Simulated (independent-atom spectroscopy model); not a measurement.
**X-ray reflectivity of Pd / Si**

Simulated: specular X-ray reflectivity by Parratt recursion with Névot-Croce roughness and Henke factors; no beam divergence or background; θ is the grazing angle of incidence, not 2θ. Photon energy 6930.3 eV; layers from the top.

| layer | density (g/cm³) | thickness (nm) | roughness of its top (nm) |
| --- | --- | --- | --- |
| Pd | 10.89 | 33.9 | 0.13 |
| Si | 2.33 | substrate | 0.81 |

```
θ (°)  log₁₀ R
 0.08    -0.02
 0.11    -0.02
 0.14    -0.03
 0.17    -0.03
  0.2    -0.04
 0.23    -0.05
 0.26    -0.06
 0.29    -0.06
 0.32    -0.08
 0.35    -0.09
 0.38    -0.10
 0.41    -0.12
 0.44    -0.15
 0.47    -0.20
  0.5    -0.29
 0.53    -0.50
 0.56    -0.68
 0.59    -0.98
 0.62    -1.06
 0.65    -1.12
 0.68    -1.48
 0.71    -1.47
 0.74    -1.40
 0.77    -1.65
  0.8    -1.96
 0.83    -1.76
 0.86    -1.72
 0.89    -2.00
 0.92    -2.29
 0.95    -2.07
 0.98    -1.98
 1.01    -2.19
 1.04    -2.54
 1.07    -2.42
  1.1    -2.24
 1.13    -2.33
 1.16    -2.64
 1.19    -2.76
 1.22    -2.54
 1.25    -2.49
 1.28    -2.68
 1.31    -2.96
 1.34    -2.88
 1.37    -2.71
  1.4    -2.75
 1.43    -2.97
 1.46    -3.14
 1.49    -3.00
 1.52    -2.91
 1.55    -2.99
 1.58    -3.21
 1.61    -3.28
 1.64    -3.15
 1.67    -3.10
  1.7    -3.21
 1.73    -3.39
 1.76    -3.40
 1.79    -3.30
 1.82    -3.29
 1.85    -3.40
```

The reflectivity stays below one half from 0.53° on. Away from its ends the grid shows 9 minima deeper than 0.02 in log₁₀ R, and log₁₀ R is -3.4 at 1.85°.
